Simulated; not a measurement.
## MgCl2: course of a relaxation

These are results of DFT PBE, scalar-relativistic, plane waves, PAW, not measurements. Settings: 420 eV cutoff, 4×4×6 k-mesh, Gaussian smearing of 0.02 eV, no spin polarisation.

What was changed in CaCl2: Ca → Mg on all its sites, cell and atoms relaxed.

Command:

```bash
dft run input.yaml --threads 1 --pin off --max-ram 2560MiB --backend cpu --events-out ev --progress --plain --runs-dir out
```

Input:

```yaml
crystal:
  lattice:
    - [6.0290245547, 0.0, 0.0]
    - [0.0, 6.0805771885, 0.0]
    - [0.0, 0.0, 3.9347496209]
  atoms:
    - { symbol: Mg, position: [0.0, 0.0, 0.0] }
    - { symbol: Mg, position: [0.5, 0.5, 0.5] }
    - { symbol: Cl, position: [0.297664378, 0.309664765, 0.0] }
    - { symbol: Cl, position: [0.702335622, 0.690335235, 0.0] }
    - { symbol: Cl, position: [0.797664378, 0.190335235, 0.5] }
    - { symbol: Cl, position: [0.202335622, 0.809664765, 0.5] }
basis:
  ecutwfc: 420
kpoints:
  mp_grid: { grid: [4, 4, 6] }
hamiltonian:
  xc: pbe
scf:
  occupations: { method: gaussian, width: 0.02 }
output:
  forces: true
  stress: true
  eigenvalues: true
relax:
  adjacent_minimum: "off"
  f_tol: 0.01
  max_steps: 60
  cell: { stress_tol: 0.1 }
```

F is the free energy. Steps run on the plane waves of an earlier cell, but the last one, and at times one on the way, on a freshly chosen basis, so a repeated geometry can differ a little in energy.

Steps:

```csv
step,F − F(1) (eV),largest force component (eV/Å),V (Å³/atom),P (GPa)
1,0.0000,0.076,24.041,-2.71
2,-0.0969,0.079,22.748,-0.62
3,-0.1058,0.001,22.377,0.28
4,-0.1077,0.013,22.467,0.13
5,-0.1084,0.003,22.575,0.00
6,-0.1082,0.003,22.575,0.00
```

Relaxed structure:

```cif
data_structure
_symmetry_space_group_name_H-M 'P 1'
_symmetry_Int_Tables_number 1
_cell_length_a 5.9880
_cell_length_b 6.0504
_cell_length_c 3.7387
_cell_angle_alpha 90.000
_cell_angle_beta 90.000
_cell_angle_gamma 90.000
_cell_volume 135.45
loop_
_atom_site_label
_atom_site_type_symbol
_atom_site_fract_x
_atom_site_fract_y
_atom_site_fract_z
_atom_site_occupancy
Mg1 Mg 0.00000 0.00000 0.00000 1
Mg2 Mg 0.50000 0.50000 0.50000 1
Cl1 Cl 0.29833 0.31047 0.00000 1
Cl2 Cl 0.70167 0.68953 0.00000 1
Cl3 Cl 0.79833 0.18953 0.50000 1
Cl4 Cl 0.20167 0.81047 0.50000 1
```

The structure is orthorhombic, space group Pnnm (No. 58). Conventional cell: a = 5.988 Å, b = 6.050 Å, c = 3.739 Å, α = 90.00°, β = 90.00°, γ = 90.00°. Mg (site symmetry 2/m) has 6 Cl at 2.50 to 2.59 Å as nearest neighbours. Around Cl (site symmetry m) lie 3 Mg at 2.50 to 2.59 Å.

The run converged. It took 56 s on 1 thread of Arm Neoverse V2, on a shared host, peak memory 0.49 GiB.